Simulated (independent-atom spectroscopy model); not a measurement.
## X-ray reflectivity of TiSi₂ / Al₂O₃

Model calculation of the specular X-ray reflectivity by Parratt recursion with Névot-Croce roughness and Henke factors; no beam divergence or background; θ is the grazing angle of incidence, not 2θ. Photon energy 6930.3 eV; layers from the top.

| layer | density (g/cm³) | thickness (nm) | roughness of its top (nm) |
| --- | --- | --- | --- |
| TiSi₂ | 3.51 | 25.2 | 0.17 |
| Al₂O₃ | 3.95 | substrate | 0.26 |

| θ (°) | log₁₀ R |
| --- | --- |
| 0.1 | -0.02 |
| 0.15 | -0.03 |
| 0.2 | -0.05 |
| 0.25 | -0.07 |
| 0.3 | -0.17 |
| 0.35 | -0.72 |
| 0.4 | -1.31 |
| 0.45 | -1.67 |
| 0.5 | -1.70 |
| 0.55 | -2.06 |
| 0.6 | -2.34 |
| 0.65 | -2.29 |
| 0.7 | -2.44 |
| 0.75 | -2.78 |
| 0.8 | -2.83 |
| 0.85 | -2.78 |
| 0.9 | -2.97 |
| 0.95 | -3.25 |
| 1 | -3.21 |
| 1.05 | -3.18 |
| 1.1 | -3.37 |
| 1.15 | -3.60 |
| 1.2 | -3.53 |
| 1.25 | -3.50 |
| 1.3 | -3.69 |
| 1.35 | -3.90 |
| 1.4 | -3.81 |
| 1.45 | -3.78 |
| 1.5 | -3.97 |
| 1.55 | -4.15 |
| 1.6 | -4.05 |
| 1.65 | -4.02 |
| 1.7 | -4.20 |
| 1.75 | -4.38 |
| 1.8 | -4.27 |
| 1.85 | -4.24 |
| 1.9 | -4.41 |
| 1.95 | -4.58 |
| 2 | -4.48 |
| 2.05 | -4.44 |
| 2.1 | -4.60 |
| 2.15 | -4.76 |
| 2.2 | -4.66 |
| 2.25 | -4.62 |
| 2.3 | -4.77 |
| 2.35 | -4.93 |
| 2.4 | -4.84 |
| 2.45 | -4.79 |
| 2.5 | -4.93 |
| 2.55 | -5.09 |

The reflectivity stays below one half from 0.35° on. Away from its ends the grid shows 10 minima deeper than 0.02 in log₁₀ R, and log₁₀ R is -5.1 at 2.55°.
